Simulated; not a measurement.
## CoPdO$_{2}$: computed property card

CoPdO₂:
Space group R-3m, hexagonal axes (No. 166); a = b = 2.8258 Å, c = 17.7540 Å, α = β = 90.00°, γ = 120.00°

```
atom  site  symmetry       x       y       z
----  ----  --------  ------  ------  ------
Pd      3a       -3m  0.0000  0.0000  0.0000
Co      3b       -3m  0.0000  0.0000  0.5000
O       6c        3m  0.0000  0.0000  0.1126
```
(The calculation used a cell of 4 atoms; values per cell refer to that cell.)

Space group R-3m (No. 166); conventional cell a = b = 2.826 Å, c = 17.754 Å, α = β = 90.00°, γ = 120.00°.

Method: r²SCAN in a plane-wave PAW code. Geometry: relaxed at this level of theory. Other levels are named where they apply.

Cell and energy:

```
Property                                                             Result
-----------------------------------------------------  --------------------
Volume per atom                                                    10.23 Å³
Density                                                          8.01 g/cm³
Formation energy from the elements (no fitted shifts)  -101 kJ/mol of atoms
```

Electronic structure:

```
Quantity                                                                    Result
------------------------------------  --------------------------------------------
Electronic character                                             metallic (no gap)
Density of states at the Fermi level  0.13 states/eV per atom (mean over ±0.08 eV)
```

Magnetism:

```
Property                                          Result
--------------  ----------------------------------------
Magnetic order  non-magnetic (starting moments vanished)
```

Mechanics:

```
Quantity                              Value
----------------------------------  -------
Bulk modulus (Birch–Murnaghan fit)  222 GPa
Pressure derivative B′                  4.6
```

Charges:

```
Quantity                              Result
-------------  -----------------------------
Bader charges  Pd +0.47, Co +1.48, O -0.98 e
```

Symmetry was held in the r²SCAN relaxation. The workflow began spin-polarised and lost its moments. No Hubbard U is applied. The compound may be a true metal, but semilocal functionals without U, or a wrong spin order, can also close a gap. The references are the lowest solids computed at this level, not always the standard phases (solids in place of the gases). Spin–orbit coupling is left out wherever it is not named.

Potentials: the later of the program's two PAW sets.
